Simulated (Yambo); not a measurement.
Data:

```xyz
9
Lattice="0.0000 3.9909 3.9909 3.9909 0.0000 3.9909 3.9909 3.9909 0.0000" Properties=species:S:1:pos:R:3 pbc="T T T"
F      3.9909     6.2823     3.9909
F      3.9909     1.6995     3.9909
F      1.6995     3.9909     3.9909
F      6.2823     3.9909     3.9909
F      3.9909     3.9909     6.2823
F      3.9909     3.9909     1.6995
Si     0.0000     0.0000     0.0000
K      5.9864     5.9864     5.9864
K      1.9955     1.9955     1.9955
```

Workflow: LDA (Quantum ESPRESSO, PseudoDojo norm-conserving, 84 Ry, no spin-orbit coupling), then G0W0 in Yambo (2×2×2 Γ-centred k mesh, 191 bands and a 7 Ry block in the screening, 191 bands in G with the Bruneval-Gonze terminator, plasmon pole fitted at 27.2 eV).

Q: Give the LDA and G0W0 gaps between the band edges found on this mesh, and say where the edges lie.

A: Edges: Γ → Γ. LDA: 7.44 eV; G0W0: 12.15 eV. Nearest settings tried, and what they do to the gap: 151 bands in W, 151 bands in G: +33 meV; 6 Ry block (229 vectors against 307): +12 meV; 1×1×1 mesh: -151 meV. So the settings aren't converged at that level. The k mesh is coarse. 

Geometry of the Materials Project entry, not relaxed at this level.
